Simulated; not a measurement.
## Calculated with an electronic-structure code: CaMnClO2, settings compared

input.yaml:

```yaml
crystal:
  lattice:
    - [0.0, 3.908645, 0.0]
    - [5.104825, -1.954322, 0.0]
    - [2.081149, 0.0, -8.648663]
  atoms:
    - { symbol: O, position: [0.6815, 0.363, 0.9461] }
    - { symbol: O, position: [0.3185, 0.637, 0.0539] }
    - { symbol: Ca, position: [0.6079, 0.2158, 0.7065] }
    - { symbol: Ca, position: [0.3921, 0.7842, 0.2935] }
    - { symbol: Mn, position: [0.1372, 0.2744, 0.9999] }
    - { symbol: Mn, position: [0.8628, 0.7256, 0.0001] }
    - { symbol: Cl, position: [0.3354, 0.6708, 0.6245] }
    - { symbol: Cl, position: [0.6646, 0.3292, 0.3755] }
    - { symbol: O, position: [0.0253, 0.0506, 0.8367] }
    - { symbol: O, position: [0.9747, 0.9494, 0.1633] }
  symmetry: { tolerance: 0.0003 }
kpoints:
  mp_grid: { grid: [5, 5, 2], shift: [0, 0, 0] }
magnetization:
  spin_polarized: false
scf:
  occupations: { method: fermi_dirac }
hamiltonian:
  pseudopotentials: { kind: paw }
  xc: pbe
basis:
  ecutwfc: 420
output:
  forces: true
  stress: true
  eigenvalues: true
```

Launch command:

```bash
dft run input.yaml --threads 1 --pin off --max-ram 2560MiB --backend cpu --events-out ev --progress --plain --runs-dir out
```

Origin of the cell: a known structure type with other elements, at an estimated volume, so it need not be a known compound.

The smearing width isn't typed, so it takes its default of 0.1 eV.

Output of this run (shortened):

```
Pseudopotentials: kind: paw
Pseudopotential: O, paw, valence charge 6, recommended cutoff 420 eV (normal), O.paw
Pseudopotential: Ca, paw, valence charge 10, recommended cutoff 420 eV (normal), Ca.paw
Pseudopotential: Mn, paw, valence charge 15, recommended cutoff 420 eV (normal), Mn.paw
Pseudopotential: Cl, paw, valence charge 7, recommended cutoff 420 eV (normal), Cl.paw
Functional definition: PBE
  exchange = pbe_x(kappa = kappa, mu = beta*pi^2/3)
  correlation = pbe_c(beta = beta)
Crystal: 10 atoms, lattice volume = 172.566 Å³
Basis set: ecut = 420 eV, 3369 PW (Γ), exchange–correlation on 54×80×120 points (8 copies of the dense FFT grid, shifted against one another)
Bands: 54, of which v1, the nominal top of the filled ones, is band 44 counted from 1 (43 counted from 0)
Symmetry: 4 space group operations
[… 10 lines left out …]
Initial density: superposition of atomic densities (neutral atoms: chi_scale 0, normalization atom), corrected by the library's trained network
Functional: x = pbe(κ = 0.804, μ = 0.219515), c = pbe(β = 0.066725)
SCF iter   1: F=—  HF=-15868.835625 eV  Δρ=1.24e-2  dr2=7.02e-2
SCF iter   2: F=—  HF=-15868.850465 eV  Δρ=1.54e-2  dr2=1.10e-1
SCF iter   3: F=—  HF=-15868.814805 eV  Δρ=2.62e-3  dr2=3.25e-3
SCF iter   4: F=—  HF=-15868.814063 eV  Δρ=1.27e-3  dr2=7.38e-4
SCF iter   5: F=—  HF=-15868.813857 eV  Δρ=1.96e-4  dr2=2.20e-5
SCF iter   6: F=—  HF=-15868.813960 eV  Δρ=9.81e-5  dr2=6.23e-6
SCF iter   7: F=—  HF=-15868.813959 eV  Δρ=3.91e-5  dr2=1.83e-6
SCF iter   8: F=—  HF=-15868.813959 eV  Δρ=1.82e-5  dr2=6.05e-7
SCF iter   9: F=-15868.813959 eV  HF=-15868.813959 eV  Δρ=5.06e-6  dr2=4.04e-8
SCF 1 converged in 9 iterations: F = -15868.813959 eV  dr2 = 4.04e-8
SCF converged after 9 iterations
Free energy (F): -15868.813959 eV
Harris-Foulkes:  -15868.813959 eV  (|F-HF|=3.17e-8)
Internal energy: -15868.476975 eV  (E = F + TS)
E sigma→0 (E₀):  -15868.645467 eV
Entropy (-TS):   -0.336984 eV (-33.698 meV/atom)
Fermi energy:    7.209099 eV
--- Per-component energies (eV) ---
  E_band       = -1064.833359
  E_kinetic    = 2172.379286
  E_local      = -11920.165947  (includes V_loc(G=0)·N_el)
  E_nonlocal   = 859.086525
  E_hartree    = 4964.290193
  E_xc         = -1007.195894
  E_vxc        = -1248.463564  (∫ρ·V_xc dr)
  E_paw        = -6263.027759  (= ΣΔE_a)
  E_vpaw       = -856.273899  (= ΣTr[D̂ρ^β])
  E_aug_tail   = 0.009721  (compensation charges beyond the density's cutoff)
  E_ewald      = -4673.853101
  E_smearing   = -0.336984  (= −TS)
  Σ components = -15868.813959   (vs F -15868.813959, Δ=0.00e0)
--- Forces (eV/Å), atoms counted from 1 ---
  atom   1  O      1.030948     0.000000    -0.780829
  atom   2  O     -1.030948    -0.000000     0.780829
  atom   3  Ca     0.071331    -0.000000    -0.357061
[… 2 lines left out …]
  atom   6  Mn     0.779553     0.000000    -0.126641
  atom   7  Cl    -0.067629    -0.000000     0.115881
  atom   8  Cl     0.067629     0.000000    -0.115881
  atom   9  O     -0.358679    -0.000000    -1.274423
  atom  10  O      0.358679     0.000000     1.274423
  max |Σ_I F_I| component: 1.11e-16 eV/Å
--- Stress (GPa, compression-positive) ---
      -14.305920      -0.000000      -0.193478
       -0.000000      -8.341529       0.000000
       -0.193474       0.000000      -6.551891
  P = ⅓ Tr σ = -9.7331 GPa (-97.331 kbar)
```

The same input was run again with these changes:

1. `scf.eigensolver.kind` default → davidson; `basis.precision` default → f64; `kpoints.mp_grid.shift` [0, 0, 0] → [0.5, 0.5, 0.5]; `basis.ecutwfc` 420 → "18.4 Ry"
2. `scf.occupations.method` fermi_dirac → cold; `scf.occupations.width` default → 0.1; `scf.convergence.dr2_threshold` default → 0.0001
3. `scf.occupations.method` fermi_dirac → tetrahedron_uncorrected; `kpoints.mp_grid.shift` [0, 0, 0] → [0.5, 0.5, 0.5]
4. `basis.ecutrho_ratio` default → 0; `scf.max_iter` default → 100

```csv
run,end,SCF iterations,P (GPa),max force component (eV/Å),gap on mesh (eV),moment (μB),ΔE(σ→0) (meV/atom)
base,converged,9,-9.73,1.274,none,–,0
1,converged,13,-11.65,2.001,none,–,1047.96
2,converged,7,-9.99,1.318,none,–,-0.46
3,converged,14,-9.91,1.304,none,–,5.50
4,input refused,0,–,–,–,–,–
```

Energies are compared only where functional, datasets, charge and starting cell are the same.

Not properties of the system: run 1 (too coarse or loose: `basis.ecutwfc` = "18.4 Ry"), run 2 (too coarse or loose: `scf.convergence.dr2_threshold` = 0.0001).

Caveats of the base run: no spin polarisation, so a magnetic state may lie lower; the k mesh is coarse if the cell is a metal.

Run 1: the cutoff lies below the datasets' advice; the k mesh keeps only part of the crystal's symmetry.
Run 2: the SCF threshold is loose for forces.
Run 3: the k mesh keeps only part of the crystal's symmetry.

The base run took 9.1 s on 1 thread of Intel(R) Xeon(R) Platinum 8488C (Sapphire Rapids), on a shared host, peak memory 0.53 GiB, from the program's own first density.
